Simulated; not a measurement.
Mo3Os, in the lowest among the structures calculated here: Pm-3n (No. 223), cP8, A15 (Cr3Si type); a = b = c = 4.9427 Å, α = β = γ = 90.00°; Mo 6c (0.000, 0.500, 0.250); Os 2a (0.000, 0.000, 0.000). All values below come from PBEsol (plane waves to 420 eV, PAW, scalar-relativistic). Element references, the lowest calculated here: Mo (Im-3m), Os (P6₃/mmc).

Total energies (eV/atom, σ → 0; comparable only within this code, potentials and settings):

```csv
phase,E (eV/atom)
Mo3Os (Pm-3n),-6485.857
Mo (Im-3m),-4897.468
Os (P6₃/mmc),-11251.061
```

Q: What is the formation energy of this Pm-3n form of Mo3Os from the elements?

A: E_f = -6485.857 − [3 × (-4897.468) + 1 × (-11251.061)] / 4 = 0.01 eV/atom.

Static energies, no anion corrections, no zero-point energy. Values are rounded to 0.01 eV/atom. Mo3Os was run on a 10×10×10 k-mesh; going there from 7×7×7 shifts its energy by about as much as the formation energy itself, so the result is zero within the mesh error and its sign isn't settled. Spin-orbit coupling is missing from these energies, which matters for elements this heavy. The compounds carry no spin polarisation.
